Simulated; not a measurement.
Zr, one structure, two calculations

Cell: a structure deposited in the COD, whose atoms a relaxation with PBE at fixed cell left in place.

```
Zr
1.0
     3.23200    0.00000    0.00000
    -1.61600    2.79899    0.00000
     0.00000    0.00000    5.14700
Zr
2
Direct
  0.33333 0.66667 0.25000
  0.66667 0.33333 0.75000
```

Atoms are numbered from 1 in the order listed; like atoms form one site, named after its first atom.

First run. Method: Kohn–Sham DFT, PBE, plane waves and PAW, scalar-relativistic, 420 eV cutoff, Γ-centred 12×12×7 k-points, Fermi–Dirac smearing 0.05 eV.

| site | atom | V_zz (10²¹ V/m²) | η |
| --- | --- | --- | --- |
| Zr | 1 | 4.15 | 0.00 |

Second run. The same atoms and settings, except that the functional is r2SCAN and the cutoff is 500 eV.

Q: Given the first result, estimate the second.

A: 

```json
{"site": "Zr", "atom": "1", "V_zz": "4.45", "η": "0.00", "change of V_zz": "+0.30"}
```

The largest change of V_zz is on Zr, from 4.15 to 4.45.

With no gap above 0.1 eV, as in a metal, the gradients can converge slowly in k. Without spin–orbit coupling (the program notes it for Zr) the gradients can shift by some per cent, and by up to a factor of two, as the program warns.

Of two timed runs behind this (inputs of 2 atoms), the shorter took 4.7 s of wall time and the longer 10 s, on one thread of Arm Neoverse V2. Launch command: `dft run input.yaml --threads 1 --pin off --max-ram 3072MiB --backend cpu --events-out ev --progress --plain --runs-dir out`. The hosts were shared, and the program was a development build.
